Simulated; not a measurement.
ZnSnO₃:
```cif
data_O18Sn6Zn6
_chemical_formula_sum 'Zn6 Sn6 O18'
_space_group_name_H-M_alt 'R-3 :H'
_space_group_IT_number 148
_space_group_name_Hall '-R 3'
_cell_length_a 5.30785
_cell_length_b 5.30785
_cell_length_c 14.02445
_cell_angle_alpha 90.000
_cell_angle_beta 90.000
_cell_angle_gamma 120.000
loop_
_atom_site_label
_atom_site_type_symbol
_atom_site_symmetry_multiplicity
_atom_site_Wyckoff_symbol
_atom_site_fract_x
_atom_site_fract_y
_atom_site_fract_z
_atom_site_occupancy
Zn1 Zn 6 c 0.00000 0.00000 0.36505 1
Sn1 Sn 6 c 0.00000 0.00000 0.14916 1
O1 O 18 f 0.36184 0.03491 0.08454 1
```
(The calculation used a cell of 10 atoms; values per cell refer to that cell.)

Relaxed at zero pressure with the unnamed program at the PBEsol level (PAW).

The volume is raised by 3 % and shape and atoms relax at that volume. What pressure results, and how do the axes share the change?

-4.3 GPa; a 0.7 %, b 0.7 %, c 1.5 %; the energy rises by 5 meV/atom.

The gap sampled on the k-mesh is 1.46 eV before. And after?

1.33 eV.

Give the new structure.


Space group R-3, hexagonal axes (No. 148); a = b = 5.346 Å, c = 14.239 Å, α = β = 90.00°, γ = 120.00°

```tsv
atom	site	symmetry	x	y	z
Zn	6c	3.	0.0000	0.0000	0.3658
Sn	6c	3.	0.0000	0.0000	0.1503
O	18f	1	0.3060	0.0073	0.2481
```

These axes are turned relative to the first cell (a and b swapped, c reversed) and another equivalent O atom is listed, so the O coordinates can't be compared directly; the oxygens shift only slightly. The phase is kept; no other phase was compared at this pressure.

The workflow started from a Materials Project entry (that database holds measured and hypothetical structures alike); the Crystallography Open Database copy checked does not list it. Its standing as an ambient phase is unchecked. The PBEsol relaxation kept the symmetry of its start; its stability against distortions is not shown here. Spin–orbit coupling is left out wherever it is not named.

Potentials: the later of the program's two PAW sets.
